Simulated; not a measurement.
ZrRh (CsCl type, space group No. 221) is relaxed with the unnamed program at the PBEsol level (PAW). What lattice parameters of the conventional cell result?

a = 3.254 Å.

Space group Pm-3m (CsCl type). The workflow started from an entry of the Crystallography Open Database (COD), which files this formula under 2 space groups. Whether it is the stable phase at ambient conditions was not checked. Symmetry was held in the PBEsol relaxation; whether a distortion lowers the energy is not shown. The run is not spin-polarised.

Potentials: the later of the program's two PAW sets.
